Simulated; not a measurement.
A scan (energy against volume; even scaling of the relaxed cell, symmetry kept) gave these values. All values below come from r2SCAN (plane waves to 500 eV, PAW, scalar-relativistic).

The bulk modulus B₀ (third-order Birch-Murnaghan fit) comes out as 53.5 GPa and the pressure derivative B₀′ (fit) is 3.9. The equilibrium volume of the fit is 22.17 Å³/atom.

**Question.** Of these crystals, all scanned alike, which one is it?
A) Au (fcc, Cu type)
B) Pt (fcc, Cu type)
C) hypothetical YbSi₂ (fluorite)

**Answer.** C, hypothetical YbSi₂ (fluorite). The others have, for the bulk modulus: Pt 271 GPa, Au 154 GPa

All were relaxed with their symmetry unable to fall. Pt is run without spin polarisation. Spin-orbit coupling is left out. YbSi2 is run without spin polarisation. YbSi2 was placed on the fluorite prototype; in this space group it isn't among the measured cells at hand, so it is a hypothetical phase, unless it forms under other conditions. The f-shell state is unchecked: a lower one may exist. (This holds for the magnetic or f-shell members.)

(Under strain, the slope of the energy per volume gives the stress and its curvature an elastic modulus.)
